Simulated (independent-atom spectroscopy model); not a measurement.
## Photoelectron survey of NiWO₄

Material: NiWO₄, density 7.971 g/cm³ (from a cell in the Crystallography Open Database). Simulated survey. Each area is atoms × Dirac-Hartree-Slater cross section × dipole angular factor (unpolarised light) × TPP-2M mean free path, with flat transmission and tabulated elemental binding energies, so there are no chemical shifts. The TPP-2M gap parameter is set to 0, which shortens the paths if the solid is an insulator. Listed are full shells bound by more than 14 eV, with kinetic energy above 150 eV and area above 1 % of the strongest (a doublet is listed only if both partners pass the cuts on binding and kinetic energy, and then whole if its stronger partner passes 1 %); Auger lines and the 2s levels of N, O and F are left out, and shallow levels are bands in real solids.

Conditions: photon energy 1486.7 eV, 90° between source and analyser.

```tsv
binding energy (eV)	assignment	relative intensity
31.4	W 4f7/2	53.8
33.6	W 4f5/2	42.4
36.8	W 5p3/2	8.9
45.3	W 5p1/2	4.0
66.2	Ni 3p3/2	15.4
68.0	Ni 3p1/2	8.0
75.6	W 5s	4.3
110.8	Ni 3s	10.1
243.5	W 4d5/2	88.7
255.9	W 4d3/2	60.2
423.6	W 4p3/2	44.5
490.4	W 4p1/2	17.2
532.0	O 1s	100.0
594.1	W 4s	14.8
852.7	Ni 2p3/2	82.2
870.0	Ni 2p1/2	41.6
1008.6	Ni 2s	27.5
```
